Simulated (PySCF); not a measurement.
## CH6F2Si3 (SMILES F[Si@@H]1C[Si@H](F)[SiH2]1): properties at several levels of theory

```csv
quantity,value,level,conditions
dipole moment,2.54 D,"PBE/def2-TZVP, PySCF",[1]
dipole moment,2.74 D,"PBE0/def2-TZVP, PySCF",[1]
highest occupied level,-6.43 eV,"PBE/def2-TZVP, PySCF",[1]
highest occupied level,-7.51 eV,"PBE0/def2-TZVP, PySCF",[1]
mean static polarisability,93.5 bohr³,"PBE/def2-TZVP, PySCF",[1]
mean static polarisability,90.0 bohr³,"PBE0/def2-TZVP, PySCF",[1]
orbital gap,4.32 eV,"PBE/def2-TZVP, PySCF",[1]
orbital gap,6.24 eV,"PBE0/def2-TZVP, PySCF",[1]
```

[1] gas phase, geometry PBE0-D3(BJ)/def2-SVP.

Levels differ between rows, so values are not all on one footing.
